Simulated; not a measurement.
MgTe (zinc blende, F-43m), PBE in a plane-wave PAW code, all energies at zero smearing, with the estimated change up to a 700 eV cutoff added, with one set of potentials and settings (totals compare only within such a set). Cell of 2 atoms (1 Mg, 1 Te): -8905.524 eV.

```csv
element,reference phase,E (eV/atom)
Mg,"P6_3/mmc, 2 atoms in the cell",-1923.8026
Te,"P3_221, 3 atoms in the cell",-6979.9590
```

Formation energy per atom, worked out: (-8905.524 − 1×(-1923.8026) − 1×(-6979.9590))/2 = -0.881 eV/atom (-85 kJ per mol of atoms), at 0 K, without zero-point energy or fitted corrections.

The PBE relaxation kept the symmetry of its start. The references are the lowest solids computed at this level, not always the standard phases. Scalar-relativistic: spin–orbit coupling is off unless named, which matters more the heavier the elements.

Potentials: the later of the program's two PAW sets.
